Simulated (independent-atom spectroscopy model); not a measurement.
Calculated: angle-resolved photoelectron peak ratio of a uniform film on a substrate, with effective attenuation lengths from TPP-2M inelastic mean free paths (nominal band gaps) corrected for elastic scattering by the single-scattering albedo, Dirac-Hartree-Slater cross sections, magic-angle geometry in the dipole approximation. Angles are from the surface normal. Film NbN (7.49 g/cm³) on InP (4.81 g/cm³), photon energy 1486.7 eV, peaks Nb 3p3/2 (film) and In 3d5/2 (substrate).

Attenuation lengths: 1.54 nm for the film peak in the film, 1.44 nm for the substrate peak in the film and 1.98 nm in the substrate.

Task: The model is R = R∞·[1 − exp(−d/(L_f cos θ))]/exp(−d/(L_s cos θ)), with L_f and L_s the lengths of the film and substrate peaks in the film, and R∞ = 0.7022 the ratio of the two bulk signals. How thick is the film?

| emission angle (°) | film/substrate ratio |
| --- | --- |
| 0 | 0.276 |
| 10 | 0.281 |
| 20 | 0.297 |
| 30 | 0.328 |
| 40 | 0.382 |
| 45 | 0.423 |
| 50 | 0.478 |
| 55 | 0.556 |

Result: d = 0.50 nm. At normal emission 1 − exp(−d/L_f) = 0.278 and exp(−d/L_s) = 0.707, which gives R ≈ 0.276.
